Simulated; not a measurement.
# O started midway between two neighbours in chalcopyrite CuGaSe2, 65 atoms, charge 0

Method: DFT, PBEsol, PAW, plane waves.

Command:

```sh
dft run in.yaml --threads 4 --pin off --max-ram 42750MiB --runs-dir r --events-out ev --progress --plain --backend cuda --devices 0, --max-vram 37GiB
```

The input less its lattice and atoms:

```yaml
crystal:
  symmetry: { detect: false }
kpoints:
  mp_grid: { grid: [1, 1, 1], shift: [0.25, 0.25, 0.25] }
hamiltonian:
  xc: pbesol
scf:
  occupations: { method: fermi_dirac, width: 0.01 }
relax:
  f_tol: 0.03
  max_steps: 80
  escape_saddle: false
  adjacent_minimum: "off"
output:
  forces: true
  eigenvalues: true
  populations: true
  write_density: true
  write_potential: true
  elf: true
  volumetric_format: npy
```

Start:

```
Cu Ga Se O
1.0
    11.13973   -0.00011   -0.00002
    -0.00011   11.13973   -0.00002
    -0.00002   -0.00002   11.07085
Cu Ga Se O
16 16 32 1
Cartesian
  0.0162 0.0140 0.0262
  11.1321 5.5835 11.0495
  5.5655 11.1044 11.0546
  5.5872 5.5774 0.0133
  0.0192 2.8162 2.7746
  11.1121 8.3552 2.7641
  5.5317 2.7684 2.8006
  5.5788 8.3307 2.7831
  2.7756 0.0232 8.3032
  2.7990 5.5442 8.2881
  8.3627 11.1319 8.2992
  8.3639 5.5915 8.2803
  2.7601 2.7825 5.5483
  2.7716 8.3328 5.5114
  8.3656 2.7816 5.5191
  8.3307 8.3411 5.5099
  11.1309 0.0116 5.5244
  11.1148 5.5548 5.5159
  5.5590 0.0076 5.5237
  5.2810 5.2314 5.2301
  2.7867 11.1377 2.7618
  2.7841 5.5708 2.7745
  8.3577 0.0181 2.7610
  8.3199 5.5489 2.7804
  2.7667 2.7754 11.0603
  2.7747 8.3402 0.0100
  8.3739 2.7992 0.0066
  8.3773 8.3334 0.0014
  0.0204 2.7781 8.2787
  11.1385 8.3192 8.2885
  5.5826 2.7554 8.2605
  5.5597 8.3652 8.2848
  1.3364 1.4117 1.3770
  1.3449 6.9499 1.4222
  6.9050 1.3728 1.3682
  6.8957 6.9625 1.4179
  1.4515 1.3890 6.9100
  1.4438 6.9432 6.9049
  7.0366 1.3551 6.9196
  7.3321 7.2332 7.1710
  4.2166 4.1726 1.3746
  4.2039 9.7241 1.3886
  9.7873 4.1767 1.3937
  9.7909 9.7415 1.3893
  4.1717 1.4357 4.1655
  4.1424 7.0096 4.1247
  9.7081 1.4682 4.1514
  9.7615 7.0022 4.1682
  1.4182 4.1014 4.1883
  1.3947 9.6880 4.1763
  7.0085 4.1231 4.1599
  6.9826 9.7166 4.1196
  4.1980 1.3756 9.6667
  4.1591 6.9308 9.6728
  9.7216 1.3457 9.6749
  9.7691 6.9145 9.6621
  4.1454 4.1810 6.9008
  4.1411 9.7438 6.9083
  9.7245 4.1712 6.9211
  9.7053 9.7670 6.9483
  1.4262 4.2087 9.6694
  1.4047 9.7846 9.6817
  6.9624 4.2179 9.6905
  6.9660 9.7482 9.6871
  6.2764 6.2960 6.2059
```

Steps:

```tsv
step	energy less the first (eV)	largest force component (eV/Å)
start	0.000	1.072
1	-0.666	0.478
2	-0.891	0.450
3	-1.039	0.517
4	-1.156	0.212
5	-1.232	0.662
6	-1.262	0.168
7	-1.267	0.045
8	-1.268	0.014
```

A structure on the way, about -1.16 eV from the start:

```xyz
65
Lattice="11.1397 -0.0001 0.0000 -0.0001 11.1397 0.0000 0.0000 0.0000 11.0709" Properties=species:S:1:pos:R:3 pbc="T T T"
Cu    0.0009   11.1299    0.0043
Cu    0.0097    5.5031    0.0118
Cu    5.5106    0.0365    0.0559
Cu    5.5561    5.5582   11.0486
Cu   11.1171    2.7518    2.7484
Cu   11.1226    8.3209    2.8162
Cu    5.4978    2.7060    2.6917
Cu    5.5656    8.2992    2.7727
Cu    2.8482   11.0910    8.2681
Cu    2.8021    5.5627    8.2880
Cu    8.3778    0.0341    8.3367
Cu    8.4838    5.5555    8.4414
Cu    2.7174    2.7290    5.4720
Cu    2.7948    8.2959    5.5189
Cu    8.3466    2.7666    5.5565
Cu    8.5030    8.5425    5.5909
Ga    0.0622    0.0280    5.5128
Ga   11.1221    5.5674    5.5360
Ga    5.5695   11.0971    5.5337
Ga    5.3599    5.3054    5.2813
Ga    2.7802   11.1063    2.7505
Ga    2.6911    5.5287    2.6724
Ga    8.3425   11.1241    2.7950
Ga    8.3243    5.5572    2.7894
Ga    2.7862    2.7545   11.0307
Ga    2.8035    8.3248   11.0667
Ga    8.3433    2.7882    0.0028
Ga    8.3768    8.3754    0.0530
Ga   11.1370    2.7872    8.2862
Ga    0.0697    8.3851    8.3134
Ga    5.5757    2.7809    8.2699
Ga    5.6496    8.4652    8.4458
Se    1.3519    1.3738    1.3695
Se    1.2948    6.9655    1.3442
Se    6.9315    1.3648    1.3753
Se    6.9125    6.9296    1.3579
Se    1.4519    1.3730    6.9388
Se    1.4331    6.9369    6.9134
Se    6.9995    1.3565    6.9102
Se    7.3306    7.2145    7.2242
Se    4.1887    4.1509    1.3408
Se    4.2264    9.7097    1.3931
Se    9.7703    4.1727    1.3912
Se    9.8109    9.7524    1.4255
Se    4.1545    1.3878    4.1405
Se    4.0680    6.9140    4.0261
Se    9.7466    1.4197    4.1570
Se    9.6889    7.0000    4.1888
Se    1.3362    4.1150    4.1154
Se    1.3990    9.6688    4.1438
Se    6.9464    3.9864    4.0523
Se    6.9514    9.6418    4.1546
Se    4.1832    1.3264    9.6534
Se    4.1901    6.9129    9.6507
Se    9.7640    1.3650    9.7031
Se    9.8148    6.9836    9.7418
Se    4.0516    4.0717    6.8963
Se    4.1656    9.6532    6.8972
Se    9.6760    4.1644    6.9137
Se    9.8120    9.8451    6.9707
Se    1.3945    4.2127    9.6671
Se    1.4371    9.8081    9.7048
Se    6.9592    4.2092    9.6684
Se    7.0161    9.8918    9.7996
O     6.0873    6.8307    5.9779
```

End:

```xyz
65
Lattice="11.1397 -0.0001 0.0000 -0.0001 11.1397 0.0000 0.0000 0.0000 11.0709" Properties=species:S:1:pos:R:3 pbc="T T T"
Cu    0.0062   11.1143    0.0104
Cu   11.0714    5.5478   11.0076
Cu    5.5057    0.0681    0.0672
Cu    5.5527    5.5493    0.0135
Cu   11.1171    2.7595    2.7454
Cu    0.0097    8.3233    2.7956
Cu    5.5362    2.7454    2.7665
Cu    5.5435    8.3098    2.7582
Cu    2.8407   11.0536    8.2661
Cu    2.8077    5.5746    8.3130
Cu    8.3672    0.0190    8.3594
Cu    8.3727    5.4380    8.3286
Cu    2.8040    2.7953    5.5284
Cu    2.7732    8.3047    5.5106
Cu    8.3472    2.7290    5.5472
Cu    8.5571    8.5067    5.5796
Ga    0.0736    0.0574    5.5181
Ga    0.0063    5.5400    5.5357
Ga    5.5772   11.0656    5.5406
Ga    5.3810    5.4450    5.2772
Ga    2.7849   11.1346    2.7722
Ga    2.6600    5.5034    2.6497
Ga    8.3380   11.0836    2.8022
Ga    8.3401    5.5670    2.7913
Ga    2.7748    2.7595   11.0407
Ga    2.7912    8.3353    0.0116
Ga    8.3598    2.7646    0.0309
Ga    8.3611    8.3607    0.0387
Ga    0.0348    2.7607    8.2997
Ga    0.0365    8.3595    8.3027
Ga    5.5831    2.7555    8.2815
Ga    5.6643    8.4315    8.4530
Se    1.3444    1.3712    1.3713
Se    1.2661    6.9453    1.3077
Se    6.9319    1.3698    1.4171
Se    6.9085    6.9303    1.3779
Se    1.5047    1.3857    6.9341
Se    1.4352    6.9317    6.9180
Se    7.0021    1.3353    6.9194
Se    7.3178    7.1956    7.1732
Se    4.1938    4.1275    1.3647
Se    4.2101    9.7374    1.3964
Se    9.7778    4.1851    1.3874
Se    9.8068    9.7265    1.4116
Se    4.1822    1.3932    4.1742
Se    4.0003    6.9391    3.9748
Se    9.7384    1.4100    4.1381
Se    9.7413    6.9905    4.1849
Se    1.3613    4.0802    4.1315
Se    1.3944    9.6904    4.1474
Se    6.9660    4.0576    4.1218
Se    6.9619    9.6054    4.1655
Se    4.1573    1.3254    9.6466
Se    4.1939    6.9166    9.6890
Se    9.7696    1.3540    9.7090
Se    9.6915    6.9427    9.6305
Se    4.1449    4.1713    6.9159
Se    4.1769    9.6239    6.9087
Se    9.7126    4.1085    6.8995
Se    9.8191    9.8703    6.9746
Se    1.3911    4.2238    9.6744
Se    1.4145    9.7778    9.6968
Se    6.9408    4.1700    9.7117
Se    6.9888    9.8913    9.8183
O     6.0880    7.0214    5.8626
```

The calculation finished and met its thresholds.

Time: 21 s of wall time on one NVIDIA H100 with 4 processor threads, on a host shared with other runs; peak host memory 1.7 GiB.

(1) How much energy did the relaxation gain, and which atom moved most?

The one k point has no symmetry partners, which can distort the end along one axis.

Results:

(1) 1.27 eV in 8 steps, from a start with small random displacements (neighbours that lie too close to an added atom are first pushed off); atom 65 (O) moved 0.82 Å, the median atom 0.06 Å (drift of the whole cell removed).
